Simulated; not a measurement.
A starting guess for BeSe:

```xyz
2
Lattice="0.0000 2.5605 2.5605 2.5605 0.0000 2.5605 2.5605 2.5605 0.0000" Properties=species:S:1:pos:R:3 pbc="T T T"
Se     3.8408     3.8408     3.8408
Be     0.0000     0.0000     0.0000
```

### Question
What pressure does the unnamed program at the PBEsol level (PAW) find here?

### Answer
0.4 GPa.

### Question
Cell and atoms are relaxed under the start's symmetry. What changes?

### Answer
The volume grows by 0.5 % and the energy changes by 0 meV/atom; space group F-43m. Structure at the end of this first relaxation, on a coarse k-mesh:
```xyz
2
Lattice="0.0000 2.5645 2.5645 2.5645 0.0000 2.5645 2.5645 2.5645 0.0000" Properties=species:S:1:pos:R:3 pbc="T T T"
Se     3.8467     3.8467     3.8467
Be     0.0000     0.0000     0.0000
```

The PBEsol relaxation kept the symmetry of its start.

Potentials: the later of the program's two PAW sets.
